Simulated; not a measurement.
# Calculated 37Cl NMR of the central transition for NaClO4

Cell: a structure deposited in the COD, its atoms then relaxed with PBE in this cell.

```cif
data_NaClO4
_symmetry_space_group_name_H-M 'Cmcm'
_symmetry_Int_Tables_number 63
_cell_length_a 7.0850
_cell_length_b 6.5260
_cell_length_c 7.0480
_cell_angle_alpha 90.000
_cell_angle_beta 90.000
_cell_angle_gamma 90.000
loop_
_atom_site_label
_atom_site_type_symbol
_atom_site_symmetry_multiplicity
_atom_site_Wyckoff_symbol
_atom_site_fract_x
_atom_site_fract_y
_atom_site_fract_z
Na Na 4 c 0.5000 0.1609 0.2500
Cl Cl 4 c 0.5000 0.6639 0.2500
O5 O 8 f 0.5000 0.7965 0.0830
O9 O 8 g 0.1671 0.0324 0.2500
```

One atom of each set is listed; the run and its k-mesh use a cell of 12 atoms with edges of 4.82, 4.82, 7.05 Å.

Computed with an electronic-structure code: DFT, PBE, plane waves and PAW, scalar-relativistic, 420 eV cutoff, Γ-centred 4×4×3 k-points, Fermi–Dirac smearing 0.02 eV.

37Cl has I = 3/2 and Q = -63.93 mb (Pyykkö 2018); at 28.2 T its Larmor frequency is ν₀ = 98.0 MHz. Only the quadrupole interaction is simulated: positions count from each site's isotropic chemical shift, and J coupling is left out, as are shift anisotropy and dipolar coupling, which fast spinning averages.

Simulated pattern of one Cl site (fast magic-angle spinning, Gaussian broadening 0.04 kHz):

```json
{"offset (kHz)": "-1.167", "height": "0"}
{"offset (kHz)": "-1.128", "height": "2"}
{"offset (kHz)": "-1.090", "height": "7"}
{"offset (kHz)": "-1.051", "height": "9"}
{"offset (kHz)": "-1.012", "height": "9"}
{"offset (kHz)": "-0.974", "height": "9"}
{"offset (kHz)": "-0.935", "height": "10"}
{"offset (kHz)": "-0.897", "height": "14"}
{"offset (kHz)": "-0.858", "height": "27"}
{"offset (kHz)": "-0.820", "height": "31"}
{"offset (kHz)": "-0.781", "height": "33"}
{"offset (kHz)": "-0.742", "height": "36"}
{"offset (kHz)": "-0.704", "height": "40"}
{"offset (kHz)": "-0.665", "height": "47"}
{"offset (kHz)": "-0.627", "height": "78"}
{"offset (kHz)": "-0.588", "height": "100"}
{"offset (kHz)": "-0.550", "height": "78"}
{"offset (kHz)": "-0.511", "height": "71"}
{"offset (kHz)": "-0.472", "height": "69"}
{"offset (kHz)": "-0.434", "height": "71"}
{"offset (kHz)": "-0.395", "height": "78"}
{"offset (kHz)": "-0.357", "height": "95"}
{"offset (kHz)": "-0.318", "height": "85"}
{"offset (kHz)": "-0.280", "height": "67"}
{"offset (kHz)": "-0.241", "height": "59"}
{"offset (kHz)": "-0.202", "height": "53"}
{"offset (kHz)": "-0.164", "height": "49"}
{"offset (kHz)": "-0.125", "height": "45"}
{"offset (kHz)": "-0.087", "height": "42"}
{"offset (kHz)": "-0.048", "height": "29"}
{"offset (kHz)": "-0.010", "height": "4"}
{"offset (kHz)": "0.029", "height": "0"}
```

Problem. Which |C_Q| and η does the pattern imply?

Solution. The pattern spans 1.07 kHz before broadening and its centre of gravity is at -0.463 kHz, which fixes P_Q; the places of the horns and steps fix η. That gives P_Q = 1.35 MHz, |C_Q| = 1.29 MHz and η = 0.51. The sign of C_Q can't be read from the pattern.

Cost: the run behind this (12 atoms in its input) took 27 s of wall time on one thread of AMD EPYC 7R43 (Zen 3), with a peak memory of 0.59 GiB. Command: `dft run input.yaml --threads 1 --pin off --max-ram 2560MiB --backend cpu --events-out ev --progress --plain --runs-dir out`. The host was shared, so the time is rough. The program was a development build.
